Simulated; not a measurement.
A distorted cell of HgS (cinnabar type, space group P3_221):

```yaml
crystal:
  lattice:
    - [4.46492, 0.00000, 0.00000]
    - [-2.23246, 3.86673, 0.00000]
    - [0.00000, 0.00000, 9.75823]
  atoms:
    - { symbol: Hg, position: [0.76921, 0.00000, 0.66667] }
    - { symbol: Hg, position: [0.00000, 0.76921, 0.33333] }
    - { symbol: Hg, position: [0.06640, 0.07820, 0.00000] }
    - { symbol: S, position: [0.44688, 0.00000, 0.16667] }
    - { symbol: S, position: [0.00000, 0.44688, 0.83333] }
    - { symbol: S, position: [0.55312, 0.55312, 0.50000] }
```

The numbers are results of PBE (plane waves to 420 eV, PAW, scalar-relativistic), not measurements. k mesh 7×7×3 (Γ-centred), Fermi-Dirac smearing 0.05 eV. Energies are smeared free energies. Stress and pressure are positive under compression. HgS was relaxed with its symmetry unable to fall. Spin-orbit coupling is left out, though Hg is heavy. The relaxed volume of HgS is well above the measured one; the method has no dispersion term.

**Question.** Predict the force on every atom, in eV/Å.

**Answer.** 
```csv
atom,Fx,Fy,Fz
Hg1,-0.166,0.059,-0.175
Hg2,0.153,-0.116,0.150
Hg3,0.700,0.640,0.236
S4,-0.783,-0.105,-0.388
S5,0.090,-0.493,0.165
S6,0.006,0.014,0.013
```

**Question.** What is the stress tensor (GPa)?

**Answer.** 
```
   -1.1      0.0     -0.4
    0.0     -0.6      0.0
   -0.4      0.0      0.3
```
The pressure, a third of the trace, is -0.5 GPa.

**Question.** In it atom 3 sits (-0.393, -0.590, 0.000) Å away from its relaxed site. What is its energy relative to the relaxed cell?

**Answer.** 381 meV/cell.

(For displaced atoms, the force is minus the slope of the energy, and its curvature is a force constant, which sets phonon frequencies.)
